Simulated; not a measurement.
TaBe$_{2}$, a known structure type with other elements, at an estimated volume

```yaml
crystal:
  lattice:
    - [0.00000, 3.24001, 3.24001]
    - [3.24001, 0.00000, 3.24001]
    - [3.24001, 3.24001, 0.00000]
  atoms:
    - { symbol: Ta, position: [0.00000, 0.00000, 0.00000] }
    - { symbol: Ta, position: [0.25000, 0.25000, 0.25000] }
    - { symbol: Be, position: [0.62500, 0.62500, 0.62500] }
    - { symbol: Be, position: [0.12500, 0.62500, 0.62500] }
    - { symbol: Be, position: [0.62500, 0.62500, 0.12500] }
    - { symbol: Be, position: [0.62500, 0.12500, 0.62500] }
```

The numbers come from plane-wave PAW DFT: r2SCAN, no spin polarisation, 500 eV, 7×7×7 Γ-centred k points, methfessel-paxton occupations (width 0.0175 eV). Nothing was relaxed.

**Electronic structure.** It is a metal, with about 2.9 states/eV a cell as the mean within 0.25 eV of the Fermi level.
**Formation energy.** -0.22 eV an atom against the elements' usual phases (free molecules for gases, crystals otherwise, with no correction for O₂ or N₂), so it is bound against them; other compounds may still compete. Relaxing would lower it.
**Forces.** The forces vanish by the symmetry of the sites.
**Stress.** The pressure is 2.2 GPa (compression positive), so with the atoms held at these fractions the cell would first expand.
**Charges.** Bader charges in e: Ta +0.04, Be -0.02. In the mean Ta gives up most and Be takes most.

Origin: a known structure type with other elements, at an estimated volume, so it need not be a known compound.

Cost: the run behind this (6 atoms in its input) needed 94 s on one thread (processor not recorded). The program was a development build.
